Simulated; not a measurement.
Input:

Ag2O:
Space group Pn-3m, origin choice 1 (No. 224); a = b = c = 4.757 Å, α = β = γ = 90.00°

```
atom  site  symmetry       x       y       z
----  ----  --------  ------  ------  ------
Ag      4c      .-3m  0.7500  0.7500  0.7500
O       2a      -43m  0.0000  0.0000  0.0000
```

This is the r²SCAN-relaxed structure.

Problem. All from r²SCAN in a plane-wave PAW code, unless another level is named. Give the hole effective mass, band 2 of 3 at the edge.

Solution. 2.2 along [100], 0.64 along [110], 0.40 along [111] (mₑ).

Problem. And the HSE06 gap on the r²SCAN cell?

Solution. 1.14 eV.

Problem. What about the electron effective mass with spin–orbit coupling?

Solution. 0.53 mₑ (isotropic).

Problem. What about the valence-band maximum?

Solution. at Γ.

Problem. Next, the weight of the conduction-edge state by species (Voronoi cells)?

Solution. Ag 78 %, O 22 %.

The r²SCAN relaxation kept the symmetry of its start; of distortions, only those at the zone centre were tested. No spin polarisation was allowed. Spin–orbit coupling is left out wherever it is not named.

Potentials: the later of the program's two PAW sets.
